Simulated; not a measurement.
MgCdS₂ (P4/mmm) from a database of computed structures, relaxed with r2SCAN, was run under altered settings. All numbers are computed, without spin polarisation but where a row says otherwise.

```yaml
crystal:
  lattice:
    - [3.78299, 0.00000, 0.00000]
    - [0.00000, 3.78299, 0.00000]
    - [0.00000, 0.00000, 5.35250]
  atoms:
    - { symbol: Mg, position: [0.50000, 0.50000, 0.50000] }
    - { symbol: Cd, position: [0.00000, 0.00000, 0.00000] }
    - { symbol: S, position: [0.00000, 0.00000, 0.50000] }
    - { symbol: S, position: [0.50000, 0.50000, 0.00000] }
```

The base run's other keys:
```yaml
kpoints:
  mp_grid: { grid: [4, 4, 2] }
hamiltonian:
  xc: hse06
scf:
  occupations: { method: fixed }
  n_extra_bands: 5
```

It takes 15 iterations with 1465 plane waves at 420 eV and 12 k points, and leaves a mean stress of -0.09 GPa. The gap over this mesh is 1.226 eV. It ran on 4 threads of Intel(R) Xeon(R) Platinum 8375C CPU @ 2.90GHz (Ice Lake) (shared host).

Outcomes, with energy and stress as changes against the base:

| setting | outcome | ΔF (meV/atom) | Δ mean stress (GPa) | gap on the mesh (eV) | iterations | wall time |
| --- | --- | --- | --- | --- | --- | --- |
| PBE hybrid, exx coeff 0.05, omega 0.1 1/Å | converged | – | +1.3 | 0.474 | 13 | 8.8 s |
| PBE hybrid, exx coeff 0.3, unscreened | converged | – | -0.4 | 2.267 | 17 | 11 s |
| hamiltonian.xc: cam_b3lyp | converged | – | +0.7 | 3.725 | 17 | 14 s |
| scf.occupations: cold 0.2 | converged | 0.0 | 0.0 | 1.226 | 20 | 11 s |

A dash marks a value that wasn't obtained or can't be compared. Stress is positive in compression. The base took 12 s. The base's mesh is coarse for a hybrid, so its own values aren't converged.

- PBE hybrid, exx coeff 0.05, omega 0.1 1/Å. That is 5 % exact exchange, screened with ω = 0.1 1/Å, against HSE06's 25 % screened at 0.208 1/Å. The mean stress moves by +1.3 GPa and the gap on the mesh by -0.753 eV (to 0.474). Totals of different functionals aren't comparable. The program warns that on this mesh the truncation of the exchange isn't bounded, so part of the change can be an error of the mesh.
- PBE hybrid, exx coeff 0.3, unscreened. That is 30 % exact exchange, at all ranges, against HSE06's 25 % screened at 0.208 1/Å. The mean stress moves by -0.4 GPa and the gap on the mesh by +1.041 eV (to 2.267). Totals of different functionals aren't comparable.
- hamiltonian.xc: cam_b3lyp. The mean stress moves by +0.7 GPa and the gap on the mesh by +2.498 eV (to 3.725). It's another functional on the same cell, so totals aren't comparable.

Within 1 meV an atom, 0.1 GPa and 0.005 eV of the base stay: scf.occupations: cold 0.2.

Spin-orbit coupling is left out.

The stress of a hybrid is loosely converged in these runs.

The meshes of the hybrids are coarse, so their gaps aren't converged to the digits shown.
